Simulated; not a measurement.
An unnamed-code run. Input:

Unnamed-code input:
```yaml
crystal:
  lattice:
    - [0.0, 2.8112198817, 2.8112198817]
    - [2.8112198817, 0.0, 2.8112198817]
    - [2.8112198817, 2.8112198817, 0.0]
  atoms:
    - { symbol: Ge, position: [0.0, 0.0, 0.0] }
    - { symbol: Ge, position: [0.25, 0.25, 0.25] }
kpoints:
  mp_grid: { grid: [13, 13, 13] }
basis: { xc_grid: 2 }
hamiltonian:
  xc: lda
  pseudopotentials: { kind: paw }
scf:
  occupations: { method: gaussian, width: 0.05 }
relax:
  f_tol: 0.01
  max_steps: 60
  cell: { stress_tol: 0.008 }
output: { eigenvalues: true }
```

Output (shortened):

```
Relaxation: its limit of steps is 60 (relax.max_steps)
Pseudopotentials: kind: paw
Pseudopotential: Ge, paw, valence charge 14
Functional definition: SPW92
Crystal: 2 atoms, lattice volume = 44.434 Å³
Basis set: ecut = 420 eV, 893 PW (Γ), exchange–correlation on 54×54×54 points (8 copies of the dense FFT grid, shifted against one another)
Bands: 18, of which v1, the nominal top of the filled ones, is band 14 counted from 1 (13 counted from 0)
Symmetry: 48 space group operations
Space group: Fd-3m (ITA 227), of the structure as read, at distance tolerance 3.5e-5 Å
k-points: 84 of 2197
PAW frozen core: Ge, regenerated for the run's functional, and the local potential with it
Initial wavefunctions: pseudopotential atomic-orbital guess
Eigensolver: davidson
Functional: x = slater, c = lda
SCF iter   1: F=—  HF=-8431.441904 eV  |F-HF|=—  |Δ(HF+E_count)|=         —  Δρ=4.92e-3  dr2=4.25e-3  ethr=1.77e-3  ⟨swp⟩=6.0  Hψ=7208  notcnv=0
all-band conjugate gradients solve this SCF's bands
preconditioner: auto → none
SCF iter   2: F=—  HF=-8431.439917 eV  |F-HF|=—  |Δ(HF+E_count)|=   1.99e-3  Δρ=2.56e-3  dr2=1.02e-3  ethr=1.52e-5  ⟨swp⟩=1.3  Hψ=2212  notcnv=0
SCF iter   3: F=—  HF=-8431.439863 eV  |F-HF|=—  |Δ(HF+E_count)|=   5.36e-5  Δρ=5.89e-4  dr2=7.53e-5  ethr=3.66e-6  ⟨swp⟩=2.0  Hψ=2352  notcnv=0
SCF iter   4: F=—  HF=-8431.439758 eV  |F-HF|=—  |Δ(HF+E_count)|=   1.05e-4  Δρ=1.71e-4  dr2=7.15e-6  ethr=2.69e-7  ⟨swp⟩=2.0  Hψ=2576  notcnv=0
SCF iter   5: F=—  HF=-8431.439748 eV  |F-HF|=—  |Δ(HF+E_count)|=   1.05e-5  Δρ=3.20e-5  dr2=1.76e-7  ethr=2.56e-8  ⟨swp⟩=2.0  Hψ=2689  notcnv=0
SCF iter   6: F=-8431.439748 eV  HF=-8431.439748 eV  |F-HF|=3.11e-8  |Δ(HF+E_count)|=   1.65e-7  Δρ=8.39e-6  dr2=1.33e-8  ethr=3.57e-10  ⟨swp⟩=4.1  Hψ=4746  notcnv=0
SCF 1 converged in 6 iterations: F = -8431.439748 eV  dr2 = 1.33e-8
relax step   1: F+E_penalty+E_count = -8431.43974773 eV  Δ(F+E_penalty+E_count) = +0.000e0 eV  max|allowed force component| = 1.272e-17 eV/Å  Δτ_max = 0.0000 Å  P = -0.018 GPa  Ω = 44.434 Å³  (6 SCF iters, dr2 threshold 1.00e-7 eV, accepted)
density extrapolation: transplant  |δρ|_rms = 3.129e-2 e/Å³  SAD shift = 3.528e-4 e/Å³
Crystal: 2 atoms, lattice volume = 44.425 Å³
Initial density: handed on by an earlier stage of this run
Initial wavefunctions: those handed on with the density
iter 1 solved again at ethr=3.60e-10 eV; its pass at ethr=3.10e-3 eV (dr2=1.01e-7 eV) is discarded
SCF iter   1: F=—  HF=-8431.439750 eV  |F-HF|=—  |Δ(HF+E_count)|=         —  Δρ=1.26e-5  dr2=6.40e-8  ethr=3.60e-10  ⟨swp⟩=2.0  Hψ=8233  notcnv=0
preconditioner: auto → none
SCF iter   2: F=—  HF=-8431.439750 eV  |F-HF|=—  |Δ(HF+E_count)|=   2.71e-8  Δρ=4.42e-6  dr2=9.89e-9  ethr=2.28e-10  ⟨swp⟩=2.0  Hψ=2352  notcnv=0
SCF iter   3: F=-8431.439750 eV  HF=-8431.439750 eV  |F-HF|=4.64e-10  |Δ(HF+E_count)|=   2.24e-9  Δρ=1.18e-6  dr2=4.55e-10  ethr=3.03e-12  ⟨swp⟩=3.0  Hψ=5999  notcnv=0
SCF 2 converged in 3 iterations: F = -8431.439750 eV  dr2 = 4.55e-10
relax step   2: F+E_penalty+E_count = -8431.43974988 eV  Δ(F+E_penalty+E_count) = -2.148e-6 eV  max|allowed force component| = 3.065e-17 eV/Å  Δτ_max = 0.0000 Å  P = -0.004 GPa  Ω = 44.425 Å³  energy of the carried Pulay correction = +1.498e-6 eV  (3 SCF iters, dr2 threshold 8.48e-10 eV, accepted)
Crystal: 2 atoms, lattice volume = 44.425 Å³
Initial wavefunctions: pseudopotential atomic-orbital guess (no wavefunctions were taken with the density)
iter 1 solved again at ethr=2.64e-7 eV; its pass at ethr=3.10e-3 eV (dr2=7.40e-5 eV) is discarded
SCF iter   1: F=—  HF=-8431.439749 eV  |F-HF|=—  |Δ(HF+E_count)|=         —  Δρ=1.92e-6  dr2=1.05e-9  ethr=2.64e-7  ⟨swp⟩=2.4  Hψ=10426  notcnv=0
preconditioner: auto → none
SCF iter   2: F=—  HF=-8431.439748 eV  |F-HF|=—  |Δ(HF+E_count)|=   6.47e-7  Δρ=1.09e-6  dr2=3.67e-10  ethr=3.74e-12  ⟨swp⟩=3.0  Hψ=3817  notcnv=0
SCF iter   3: F=—  HF=-8431.439748 eV  |F-HF|=—  |Δ(HF+E_count)|=  2.47e-10  Δρ=5.90e-7  dr2=1.08e-10  ethr=1.31e-12  ⟨swp⟩=2.0  Hψ=2422  notcnv=0
SCF iter   4: F=—  HF=-8431.439748 eV  |F-HF|=—  |Δ(HF+E_count)|=  2.18e-11  Δρ=3.12e-7  dr2=3.58e-11  ethr=3.85e-13 (applied; sched 1.00e-12)  ⟨swp⟩=2.0  Hψ=2689  notcnv=0
SCF iter   5: F=—  HF=-8431.439748 eV  |F-HF|=—  |Δ(HF+E_count)|=  1.46e-11  Δρ=1.58e-7  dr2=7.76e-12  ethr=1.28e-13 (applied; sched 1.00e-12)  ⟨swp⟩=2.3  Hψ=2709  notcnv=0
SCF iter   6: F=—  HF=-8431.439748 eV  |F-HF|=—  |Δ(HF+E_count)|=  3.64e-12  Δρ=6.23e-8  dr2=1.10e-12  ethr=2.77e-14 (applied; sched 1.00e-12)  ⟨swp⟩=2.2  Hψ=2659  notcnv=0
SCF iter   7: F=-8431.439748 eV  HF=-8431.439748 eV  |F-HF|=1.82e-12  |Δ(HF+E_count)|=  3.64e-12  Δρ=1.59e-8  dr2=6.75e-14  ethr=1.00e-12  ⟨swp⟩=4.0  Hψ=5368  notcnv=0
SCF 3 converged in 7 iterations: F = -8431.439748 eV  dr2 = 6.75e-14
relax step   3: F+E_penalty+E_count = -8431.43974796 eV  Δ(F+E_penalty+E_count) = +1.927e-6 eV  max|allowed force component| = 5.551e-17 eV/Å  Δτ_max = 0.0000 Å  P = -0.004 GPa  Ω = 44.425 Å³  stress off target by 3.86e-3 GPa  SCF on the basis re-selected at this cell (its energy is not comparable with the rows above)  (7 SCF iters)
basis re-selected at this cell: Δ(F+E_penalty+E_count) = +1.927e-6 eV, ΔP = +0.000 GPa vs the last step
the relaxation is at rest under the 48 symmetry operations that the run kept from its start: a minimum is not shown …
SCF converged after 7 iterations
Stability not checked (too_few_readings)
Free energy (F): -8431.439748 eV
Harris-Foulkes:  -8431.439748 eV  (|F-HF|=1.82e-12)
Internal energy: -8431.439705 eV  (E = F + TS)
E sigma→0 (E₀):  -8431.439726 eV
Entropy (-TS):   -0.000043 eV (-0.022 meV/atom)
Fermi energy:    8.533234 eV
--- Per-component energies (eV) ---
  E_band       = -303.730466
  E_kinetic    = 224.576158
  E_local      = -4924.209093  (includes V_loc(G=0)·N_el)
  E_nonlocal   = 843.441667
  E_hartree    = 2158.791629
  E_xc         = -150.868936
  E_vxc        = -130.852980  (∫ρ·V_xc dr)
  E_paw        = -3882.759727  (= ΣΔE_a)
  E_vpaw       = -634.270098  (= ΣTr[D̂ρ^β])
  E_aug_tail   = 0.000604  (compensation charges beyond the density's cutoff)
  E_ewald      = -2704.228660
  E_core_change = 3.816652  (= ΣΔE_core)
  E_smearing   = -0.000043  (= −TS)
  E_closure    =  0.000000  (closes the sum)
  Σ components = -8431.439748   (vs F -8431.439748, Δ=0.00e0)
  [band-id]    e_kinetic+e_local+e_nonlocal+2·e_hartree+e_vxc+e_vpaw+e_augmentation_tail = -303.730483   (vs E_band -303.730466, Δ=-1.68e-5)
--- Forces (eV/Å), atoms counted from 1 ---
  atom   1  Ge     0.00000000     0.00000000     0.00000000
  atom   2  Ge     0.00000000     0.00000000     0.00000000
  max |Σ_I F_I| component: 1.85e-17 eV/Å
--- Stress (GPa, compression-positive) ---
       -0.003859       0.000000       0.000000
        0.000000      -0.003859       0.000000
        0.000000       0.000000      -0.003859
  P = ⅓ Tr σ = -0.0039 GPa (-0.039 kbar)
  The stress holds the Pulay correction. Without it, at fixed plane waves, as pw.x and ABINIT print it: P = -0.0303 GPa
  The stress includes an estimate of the error left by incomplete SCF convergence (largest component 0.0000 GPa).
--- Band table (eV; the first three rows and the last of 84) ---
  k-point 0: bands = ["-16.4376", "-16.4376", "-16.4376", "-16.3997", "-16.3997", "-16.1779", "-16.1779", "-16.1779", "-16.1636", "-16.1636", "-4.4498", "8.4971", "8.5137", "8.5137", "8.5137", "11.0497", "11.0497", "11.0497"]
  k-point 1: bands = ["-16.4415", "-16.4415", "-16.4366", "-16.3944", "-16.3944", "-16.1842", "-16.1842", "-16.1791", "-16.1581", "-16.1581", "-4.3762", "7.0671", "8.3652", "8.3652", "9.4190", "11.2467", "11.2467", "11.3777"]
  k-point 2: bands = ["-16.4489", "-16.4489", "-16.4337", "-16.3833", "-16.3833", "-16.1941", "-16.1941", "-16.1825", "-16.1501", "-16.1501", "-4.1578", "5.5376", "8.0383", "8.0383", "9.4570", "11.6782", "11.6782", "12.4402"]
  k-point 83: bands = ["-16.4888", "-16.4853", "-16.3523", "-16.3258", "-16.2985", "-16.2750", "-16.2647", "-16.2419", "-16.1099", "-16.1066", "-0.7813", "-0.0160", "4.3251", "4.7921", "12.4919", "12.5023", "12.9609", "14.1694"]
  band table: 18 of 18 bands, residual norms ≤ 1.0e-3 eV
--- Relaxed structure (2 steps of the walk, 2 accepted, 1 SCFs on fresh bases) ---
  F+E_penalty+E_count = -8431.43974796 eV   max|allowed force component| = 5.551e-17 eV/Å   (the final SCF, on the basis selected at the relaxed cell)
to start a new deck from the relaxed geometry:
  cell:  # Å, volume = 44.4248 Å³
    - [0.0, 2.8110279126160345, 2.8110279126160345]
    - [2.8110279126160345, 0.0, 2.8110279126160345]
    - [2.8110279126160345, 2.8110279126160345, 0.0]
  atoms:
    - { symbol: Ge, position: [0.0, 0.0, 0.0] }
    - { symbol: Ge, position: [0.25, 0.25, 0.25] }
```

Cost: around 15 core-seconds (rough) on shared cores.

The LDA relaxation kept the symmetry of its start. Spin–orbit coupling is left out wherever it is not named.

Potentials: the later of the program's two PAW sets.

The unnamed code is a plane-wave DFT program.
